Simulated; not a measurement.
## Property card for two-dimensional MoN₄Si₂

MoN₄Si₂:
```yaml
crystal:
  lattice:
    - [2.90957, 0.00000, 0.00000]
    - [-1.45478, 2.51976, 0.00000]
    - [0.00000, 0.00000, 40.00000]
  atoms:
    - { symbol: N, position: [0.33333, 0.66667, 0.41244] }
    - { symbol: Si, position: [0.66667, 0.33333, 0.42515] }
    - { symbol: N, position: [0.66667, 0.33333, 0.46885] }
    - { symbol: Mo, position: [0.00000, 0.00000, 0.50000] }
    - { symbol: N, position: [0.66667, 0.33333, 0.53115] }
    - { symbol: Si, position: [0.66667, 0.33333, 0.57485] }
    - { symbol: N, position: [0.33333, 0.66667, 0.58756] }
```
The layer is periodic in x and y and isolated along z.

Method: PBE in a plane-wave PAW code. Lattice and atoms are relaxed at this level; other levels are named.

**Structure**

```
Property                                     Value
-------------------------------------  -----------
In-plane lattice                       a = 2.910 Å
Distance between the outermost nuclei       7.00 Å
```

**Electronic structure**

```
Property                                                                                         Value
--------------------------------------------------------------------  --------------------------------
Band gap                                                                            1.73 eV (indirect)
Valence-band maximum                                                                              at Γ
Conduction-band minimum                                                                           at K
Ionisation potential (Kohn–Sham)                                                               5.35 eV
Electron affinity (Kohn–Sham)                                                                  3.63 eV
Electron effective mass, in the valley at K                                                    0.42 mₑ
Hole effective mass, in the valley at Γ                                                         1.7 mₑ
Electron effective mass with spin–orbit coupling, in the valley at K  band 1: 0.40 mₑ; band 2: 0.44 mₑ
Hole effective mass with spin–orbit coupling, in the valley at Γ                                1.7 mₑ
Gap with spin–orbit coupling                                                                   1.72 eV
```

Space group P-6m2 (MA2Z4 (prismatic core, outer Z over the empty site)-type). The layer was typed in or built on a layer type; whether it exists free-standing was not checked. Symmetry was held in the PBE relaxation; its stability against distortions is not shown here. No spin polarisation was allowed. Spin–orbit coupling is left out wherever it is not named.

Potentials: the later of the program's two PAW sets.
